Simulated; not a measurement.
The computed numbers are results of PBEsol, scalar-relativistic (no spin polarisation) in a plane-wave PAW code at 420 eV, 10×10×10 k-mesh, Gaussian smearing of 0.05 eV. The datasets are the program's generated set soft_2.

The calculation on XPb, where X is one element, gave:

- Space group: I4_1/amd (No. 141)
- Conventional cell: a = 4.653 Å, b = 4.653 Å, c = 10.848 Å, α = 90.00°, β = 90.00°, γ = 90.00°
- Volume: 29.36 Å³/atom
- Band gap: zero (metallic)
- Density of states at the Fermi level: 1.1 states/(eV·atom)
- f electrons (orthogonalised atomic orbitals): X 0.51
- Formation energy from the elements (0 K, uncorrected): -0.26 eV/atom
- Bulk modulus (Birch–Murnaghan): 70 GPa

Sites: X on 4a, Pb on 4b.

Task: Which element is X?
A. Ra
B. Th
C. Pa
D. Ac

Result: B. X is Th, so the compound is ThPb.

The chain of runs began from a cell as deposited in COD, expanded in volume. The relaxation kept the space group but changed the cell's proportions, one axis by 4 % at equal volume, so the results may not describe the measured structure. The database's entry of this formula in the relaxed cell's space group, I4_1/amd, has axes of 4.545 × 4.545 × 11.288 Å and 29.15 Å³/atom (1961), the relaxed one 4.653 × 4.653 × 10.848 Å and 29.36.

Spin–orbit coupling, which matters for such heavy elements, is left out.

Wall times with 4 atoms in the input, where recorded: PBEsol fixed-volume relaxation (4 runs), 31 to 35 s each; PBEsol single point, 39 s. They ran on 4 threads (processor not recorded). Launch command: `dft run input.yaml --threads 4 --pin off --max-ram 4096MiB --backend cpu --events-out ev --progress --plain --runs-dir out`. The times give a sense of scale, and aren't a controlled comparison. The program was a development build.
